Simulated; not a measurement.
Nb2H2NO2:
```yaml
crystal:
  lattice:
    - [2.95886, 0.00000, 0.00000]
    - [-1.47943, 2.56244, 0.00000]
    - [0.00000, 0.00000, 42.00000]
  atoms:
    - { symbol: H, position: [0.33333, 0.66667, 0.40949] }
    - { symbol: O, position: [0.33333, 0.66667, 0.43283] }
    - { symbol: Nb, position: [0.66667, 0.33333, 0.46691] }
    - { symbol: N, position: [0.00000, 0.00000, 0.50000] }
    - { symbol: Nb, position: [0.33333, 0.66667, 0.53309] }
    - { symbol: O, position: [0.66667, 0.33333, 0.56717] }
    - { symbol: H, position: [0.66667, 0.33333, 0.59051] }
```
Free-standing layer in the xy plane with vacuum along z and no interaction between images.

Relaxed with PBE.

Problem. All from PBE in a plane-wave PAW code, unless another level is named. Give the dynamical stability at Γ.

Solution. no clearly imaginary mode.

Problem. And the highest zone-centre frequency?

Solution. 102.50 THz.

Space group P-3m1 (M2XT2 MXene (fcc sites)-type). The layer was typed in or built on a layer type; whether it exists free-standing was not checked. The PBE relaxation kept the symmetry of its start. The workflow began spin-polarised and lost its moments. As this level gives no gap, phonon frequencies hold no LO–TO term and depend on the k-mesh and smearing (Fermi–Dirac, 0.1 eV here).

Potentials: the later of the program's two PAW sets.
